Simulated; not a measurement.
Data:

HgF:
```yaml
crystal:
  lattice:
    - [-1.81808, 1.81808, 5.49282]
    - [1.81808, -1.81808, 5.49282]
    - [1.81808, 1.81808, -5.49282]
  atoms:
    - { symbol: Hg, position: [0.88477, 0.88477, 0.00000] }
    - { symbol: Hg, position: [0.11523, 0.11523, 0.00000] }
    - { symbol: F, position: [0.68913, 0.68913, 0.00000] }
    - { symbol: F, position: [0.31087, 0.31087, 0.00000] }
```

This is the r²SCAN+D4-relaxed structure.

### Question
All from DFT-r²SCAN+D4 with PAW potentials, unless another level is named. Estimate the electron effective mass with spin–orbit coupling.

### Answer
0.19, 1.0, 1.0 mₑ (principal values).

### Question
And the gap with spin–orbit coupling?

### Answer
1.76 eV.

### Question
Next, the band gap?

### Answer
1.74 eV (indirect).

### Question
And the smallest direct gap on the standard path?

### Answer
2.92 eV.

Space group I4/mmm. The first step of the workflow began from a Materials Project structure, measured or hypothetical; the Crystallography Open Database files this formula in space group No. 139, but the cells were not matched. Its standing as an ambient phase is unchecked. The cell was relaxed with r²SCAN+D4 under the symmetry of its start; its stability against distortions is not shown here. Spin–orbit coupling is left out wherever it is not named.

Potentials: the later of the program's two PAW sets.
